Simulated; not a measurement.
## WS₂F and its competing phases

These are results of DFT PBE, scalar-relativistic, plane waves, PAW, not measurements. All cells share a 420 eV cutoff and Γ-centred k meshes spaced at most about 0.3 Å⁻¹ (about 0.25 or finer for metals, 2π included). No spin polarisation.

The zero of energy is the elements' standard structures at the same level (F₂ as a molecule); no fitted shifts are applied.

Temperature and zero-point effects are left out. No dispersion correction is applied, so the spacing and binding between layers, chains or molecules are poorly described (WS2F P3m1, WF6 Pnma, WS2 P6_3/mmc). These runs have no spin–orbit coupling, which can matter for W. In WS2F P3m1 an odd number of electrons in the primitive cell allows no gap without spin; a larger cell or a magnetic state could open one. A magnetic state wasn't ruled out in cells without spin, among them WS2F P3m1. The reference form of S is held partly by dispersion forces, which this level lacks.

The competitors are the elements and 7 reference phases of this chemical system (from databases or known types: SF6, WF2, WF4, WF6, WS, WS2, WS3), relaxed at the same level; some compounds that the Crystallography Open Database lists (WSF4) aren't among them, so the margin is a lower bound.

The candidate was reached from: random cell.

```
CELL_PARAMETERS angstrom
3.65049 0.00000 0.00000
-1.82524 3.16141 0.00000
0.00000 0.00000 6.93864
ATOMIC_POSITIONS crystal
W 0.00000 0.00000 0.05700
S 0.66667 0.33333 0.83396
S 0.66667 0.33333 0.21327
F 0.00000 0.00000 0.35947
```

Question: Into what would it decompose?

Answer: Its formation energy is -0.507 eV/atom. The lowest competing mixture at this composition is this:

```
phase         space group             source  share of atoms  ΔE_f (eV/atom)
    S                   -            element          0.0833         -0.0011
  WF6       Pnma (No. 62)  Materials Project          0.2917          -2.724
  WS2  P6_3/mmc (No. 194)  Materials Project          0.6250          -0.833
```

The lowest database cell of S (-0.0011) lies slightly below the reference, hence the non-zero entry.

The mixture lies at -1.315 eV/atom, and the candidate lies at least 0.81 eV/atom above it. The candidate matches no cell in the subsets of the Crystallography Open Database and the Materials Project at hand. The margin is far too high for a likely synthesis.
